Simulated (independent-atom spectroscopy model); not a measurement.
**Ion backscattering of La₂Si₃Cu**

Material: La₂Si₃Cu, density 5.5 g/cm³ (from a DFT-relaxed cell). Calculated for a thin film: kinematic factor at the mean atomic weight, Rutherford cross section in the laboratory frame with L'Ecuyer screening, area = atoms × cross section. Energy loss, isotope splitting and nuclear resonances are left out, resolution is ideal, and atoms about as light as the ion give no peak.

Input settings:

```yaml
task: "rbs"
elements: ["La", "Si", "Cu"]
counts: [2, 3, 1]
density: 5.5   # g/cm^3
ion: "H"
ion_energy: 0.2   # MeV
scattering_angle: 150   # deg
```

Conditions: 0.2 MeV ¹H ions, scattering angle 150°.

```tsv
energy (keV)	assignment	relative intensity	kinematic factor	cross section (b/sr)
174.9	Si	9.5	0.8747	7.22
188.5	Cu	13.4	0.9426	30.6
194.7	La	100.0	0.9733	114
```

**Question.** How do the shares of the listed intensity compare with the atomic fractions?

**Answer.** La: 81.4 % of the intensity, 33.3 % of the atoms; Cu: 10.9 % of the intensity, 16.7 % of the atoms; Si: 7.7 % of the intensity, 50.0 % of the atoms. The Rutherford cross section grows roughly as Z².
